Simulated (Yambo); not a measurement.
Yambo run on NaMgF3 (space group Cmcm, No. 63). The wavefunctions are norm-conserving PBEsol (Quantum ESPRESSO, 88 Ry, without SOC) ones on a 4×4×2 mesh (40 occupied bands); a = b = 5.170 Å, c = 7.291 Å, α = β = 90.00°, γ = 146.59°.

Yambo input:

```
rim_cut
gw0
dyson
el_el_corr
HF_and_locXC
cohsex
em1s
RandQpts= 1000000
RandGvec= 1 Ry
EXXRLvcs= 88 Ry
VXCRLvcs= 352 Ry
Chimod= "HARTREE"
% BndsRnXs
 5 | 136 |
%
NGsBlkXs= 6 Ry
% LongDrXs
 1.0 | 1.0 | 1.0 |
%
ExtendOut
% QPkrange
 1 | 1 | 40 | 41 |
%
```

k points by index: 1 = Γ.

Resulting energies as the program prints them:

```
#    K-point    Band    Eo [eV]    E [eV]    E-Eo [eV]    Vxc [eV]    Vnlxc [eV]    Sc|Eo [eV]    Re(Z)    Im(Z)
#
    1    40    0.000000    -4.325097    -4.325097    -22.81727    -30.69710    3.554727    1.000000    0.000000
    1    41    6.952430    8.172544    1.220114    -11.22203    -6.569657    -3.432255    1.000000    0.000000
```
(The two width columns are left out.) Convergence of these settings isn't established.

Geometry of the Materials Project entry, not relaxed at this level.

The structure is a Materials Project entry; no match was found in the copy of COD used, and its stability was not checked.
